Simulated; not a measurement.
Al$_{3}$GaN$_{4}$ in space group P3m1 (No. 156; Pearson symbol hP8) at seven volumes, PBEsol in a plane-wave PAW code, shape and atoms relaxed at each. One row is withheld.

```
V (Å³/atom)  P (GPa)  gap on the k-mesh (eV)
-----------  -------  ----------------------
9.730              ?                       ?
10.051         13.86                    3.74
10.372          6.41                    3.50
10.692          0.00                    3.28
11.013         -5.52                    3.06
11.334        -10.27                    2.86
11.655        -14.35                    2.66
```

Q: Fit the shown pressures and predict the withheld one.

A: Third-order Birch–Murnaghan: P = (3/2)B₀(x^(7/2) − x^(5/2))[1 + (3/4)(B′ − 4)(x − 1)] with x = (V₀/V)^(2/3). Least squares on the six rows gives V₀ = 10.692 Å³/atom, B₀ = 198.0 GPa, B′ = 4.02. At V = 9.730, x = 1.0649 and P = 22.57 GPa. The run itself gave 22.52 GPa.

Q: Do the same for the gap.

A: A parabola in y = ln(V/V₀) gives E_g = 3.28 + (-7.3)y + (2)y² eV; at y = -0.0943 that is 3.99 eV. The run gave 3.98 eV.

The start of the workflow was typed in or built on a structure type; neither database checked (COD, Materials Project) lists it. Its standing as an ambient phase is unchecked. The PBEsol relaxation kept the symmetry of its start; its stability against distortions is not shown here. Scalar-relativistic: spin–orbit coupling is off unless named, which matters more the heavier the elements.

Potentials: the earlier of the program's two PAW sets. The files were generated under PBE; for other functionals the program regenerates the frozen cores, and for LDA and PBEsol the local potential too.
